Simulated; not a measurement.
# PaAg in the CsCl-type structure

Computed with an electronic-structure code (plane waves, PAW, 420 eV cutoff): PBE+U (U_eff = 3 eV on Pa 5f), scalar-relativistic, collinear spin, 8×8×8 k-mesh, Gaussian smearing of 0.05 eV. The datasets are the program's generated set soft_2.

```xyz
2
Lattice="3.7135 0.0000 0.0000 0.0000 3.7135 0.0000 0.0000 0.0000 3.7135" Properties=species:S:1:pos:R:3 pbc="T T T"
Pa    0.0000    0.0000    0.0000
Ag    1.8567    1.8567    1.8567
```

This is a trial structure made by placing the elements on a prototype's sites, so it needn't be the stable form.

Magnetic state: ferromagnetic, site spin moments Pa 1.19; Ag 0.06 μB.

**Question.** Which orbitals carry the states at the Fermi level, and how many states are there?

**Answer.** Within 0.1 eV of it: Pa 6d 76 %, Pa 5f 13 % (shares among the projected shells; no valence p shell of Pa is among them). The density of states at the Fermi level is about 1.9 states/eV per cell, averaged over 0.3 eV.

Density of states (tetrahedra, averaged over 0.5 eV; states/eV per cell of 2 atoms; energy in eV from the Fermi level; projections on Löwdin-orthogonalised atomic orbitals, summed over sites):

```tsv
E	total	Pa 5f up	Pa 5f down	Ag 4d down	Ag 4d up	Pa 6d up
-6.10	0.1	0.0	0.0	0.0	0.0	0.0
-5.60	2.1	0.0	0.0	0.5	1.1	0.2
-5.10	13.6	0.1	0.1	6.3	5.9	0.4
-4.60	4.8	0.0	0.0	2.4	2.0	0.0
-4.10	0.4	0.0	0.0	0.1	0.1	0.0
-3.60	0.6	0.0	0.0	0.0	0.0	0.1
-3.10	1.5	0.1	0.0	0.1	0.2	0.4
-2.60	1.0	0.0	0.0	0.1	0.0	0.1
-2.10	2.1	1.6	0.0	0.0	0.1	0.2
-1.60	0.9	0.1	0.0	0.0	0.0	0.3
-1.10	1.8	0.1	0.0	0.0	0.1	0.7
-0.60	2.0	0.1	0.1	0.1	0.1	0.9
-0.10	1.9	0.1	0.1	0.1	0.1	0.6
0.40	2.5	0.7	0.2	0.1	0.0	0.7
0.90	5.9	3.4	0.7	0.0	0.0	0.6
1.40	10.1	5.3	3.5	0.0	0.0	0.3
1.90	9.2	1.7	6.1	0.0	0.0	0.5
2.40	3.2	0.3	1.6	0.0	0.0	0.6
2.90	2.6	0.1	1.1	0.0	0.0	0.5
3.40	2.0	0.1	0.2	0.0	0.0	0.9
3.90	2.1	0.0	0.1	0.0	0.0	0.6
4.40	1.2	0.0	0.0	0.0	0.0	0.2
4.90	0.5	0.0	0.0	0.0	0.0	0.1
5.40	0.3	0.0	0.0	0.0	0.0	0.0
5.90	1.0	0.0	0.0	0.0	0.0	0.2
```

With a Hubbard U or exact exchange the result depends on the state in which the open shell ends, and a lower one can't be excluded. No spin–orbit coupling, a notable omission for heavy elements. The order of the orbitals lowers the symmetry, along an axis that is one of several equivalent ones. Site moments are of spin, integrated over atomic spheres. Outside insulating oxides and halides a U of this size tends to overlocalise the f electrons and swell the cell by several per cent or more; the magnetism that it makes in a metal isn't a prediction either. The moments were started parallel, and the real magnetic order may be another.

Run time: a run of the calculation behind this (2 atoms in its input, 2 SCF iterations) took 51 s of wall time on 2 threads (processor not recorded). The program was a development build.
